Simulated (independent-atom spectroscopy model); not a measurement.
Simulated ion backscattering from a thin film (Rutherford cross sections with L'Ecuyer screening, mean atomic weights, no energy loss or resonances); ideal resolution, and atoms about as light as the ion give no peak. Conditions: 1.5 MeV ⁴He ions, scattering angle 170°.

**Question.** Every element of the compound shows at least one peak. Which elements are present, and in what ratio?

```tsv
energy (keV)	relative intensity
225	17.3
1145	100.0
```

In this model the signal per atom, relative to the largest, is 0.0144 for the peak at 225, 1.00 for the peak at 1145.

**Answer.** Be₁₂Co. Assignments: 225 Be, 1145 Co. Intensity over signal per atom gives Be 17.3/0.0144 ≈ 1200, Co 100.0/1.00 ≈ 100, in the ratio 12 : 1.
